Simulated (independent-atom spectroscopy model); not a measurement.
Simulated ion backscattering from a thin film (Rutherford cross sections with L'Ecuyer screening, mean atomic weights, no energy loss or resonances); ideal resolution, and atoms about as light as the ion give no peak. Conditions: 1.5 MeV ⁴He ions, scattering angle 170°.

**Question.** Which composition gives this spectrum?

```tsv
energy (keV)	relative intensity
1145	11.9
1364	100.0
```

In this model the signal per atom, relative to the largest, is 0.158 for the peak at 1145, 1.00 for the peak at 1364.

A. Er₄Co₃
B. ErCo₃
C. ErCo₅
D. Er₂Co₇

**Answer.** A. Assignments: 1145 Co, 1364 Er. Intensity over signal per atom gives Co 11.9/0.158 ≈ 75, Er 100.0/1.00 ≈ 100, in the ratio 3 : 4.
